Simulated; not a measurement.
AlN (zinc blende, F-43m), plane-wave PAW PBEsol, all energies at zero smearing, with the estimated change up to a 700 eV cutoff added, with one set of potentials and settings (totals compare only within such a set). Cell of 2 atoms (1 Al, 1 N): -905.919 eV.

| element | reference phase | E (eV/atom) |
|---|---|---|
| Al | Fm-3m, 1 atoms in the cell | -524.5507 |
| N | P2_13, 8 atoms in the cell | -378.4882 |

Formation energy per atom, worked out: (-905.919 − 1×(-524.5507) − 1×(-378.4882))/2 = -1.440 eV/atom (-139 kJ per mol of atoms), at 0 K, without zero-point energy or fitted corrections.

Symmetry was held in the PBEsol relaxation. The references are the lowest solids computed at this level, not always the standard phases (solids in place of the gases).

Potentials: the later of the program's two PAW sets.
